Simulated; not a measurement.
GaAs (wurtzite, space group No. 186) at seven volumes, LDA (plane waves, PAW), shape and atoms relaxed at each. One row is withheld.

```tsv
V (Å³/atom)	P (GPa)
19.992	8.70
20.652	5.30
21.311	?
21.970	0.00
22.629	-2.05
23.288	-3.77
23.947	-5.16
```

Fit the shown pressures and predict the withheld one.

P = (3/2)B₀(x^(7/2) − x^(5/2))[1 + (3/4)(B′ − 4)(x − 1)] with x = (V₀/V)^(2/3). Least squares on the six rows gives V₀ = 21.968 Å³/atom, B₀ = 73.8 GPa, B′ = 4.78. At V = 21.311, x = 1.0204 and P = 2.41 GPa. The run itself gave 2.43 GPa.

Space group P6_3mc (wurtzite). The first step of the workflow began from a Materials Project structure, measured or hypothetical; the Crystallography Open Database copy checked does not list it. It is not the phase usual at ambient conditions (space group No. 216). The LDA relaxation kept the symmetry of its start; phonons on a q-mesh show no instability.

Potentials: the earlier of the program's two PAW sets. The files were generated under PBE; for other functionals the program regenerates the frozen cores, and for LDA and PBEsol the local potential too.
